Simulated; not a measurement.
The numbers come from plane-wave PAW DFT: r2SCAN, no spin polarisation, 500 eV, 6×6×8 Γ-centred k points, fermi-dirac occupations (width 0.1 eV). Nothing was relaxed.

Computed maps in the lattice plane spanned by a (left to right, 5.98 Å, 18 points from zero) and b (bottom to top, 5.98 Å, 18 points from zero), 90° apart, at height 0.000 along c. The fields are smooth PAW ones with compensation charges, not the true ones near nuclei.

Valence density. Digits on a logarithmic scale: 0 up to 0.03 e/Å³, each further digit a factor of 1.6, 9 from 1.3 e/Å³ up:
```
999531000012334589
997421000134555558
654310001357887655
332110002479999754
211000002589779853
100000003589779853
000000012479999742
000122322357887531
001345543334554310
013578875322322100
024799997421000000
135897798530000000
235897798520000011
345799997420001123
655678875310001345
985555543100012479
998543321000013599
999632100000123699
```

ELF. Ten even steps from '0' (0.01) to '9' (0.91):
```
886210000013431016
663100000368886101
221100001699999810
010000002899989961
000000003899448983
000000002798449984
000000000588899983
000123200158999961
003688751015788630
016999985100232100
038999888500000000
048994489720000000
038984499830000000
016998999820000001
201899999610000112
610168886300000136
861013431000001268
986200000000000268
```

The cell is MnCl$_{2}$. Which atoms lie within 0.2 Å of this plane, and where (fractions of a and b)?

Mn at (0.00, 0.00), Cl at (0.30, 0.30), Cl at (0.69, 0.69). The whole cell:
```yaml
crystal:
  lattice:
    - [5.98477, 0.00000, 0.00000]
    - [0.00000, 5.98477, 0.00000]
    - [0.00000, 0.00000, 4.06472]
  atoms:
    - { symbol: Mn, position: [0.00000, 0.00000, 0.00000] }
    - { symbol: Mn, position: [0.50000, 0.50000, 0.50000] }
    - { symbol: Cl, position: [0.30500, 0.30500, 0.00000] }
    - { symbol: Cl, position: [0.19500, 0.80500, 0.50000] }
    - { symbol: Cl, position: [0.69500, 0.69500, 0.00000] }
    - { symbol: Cl, position: [0.80500, 0.19500, 0.50000] }
```

Origin: a known structure type with other elements, at an estimated volume, so it need not be a known compound. Caveats: no spin polarisation, so a magnetic state may lie lower.

The run behind this (6 atoms in its input) took 1.9 min of wall time on one thread (processor not recorded). The program was a development build.
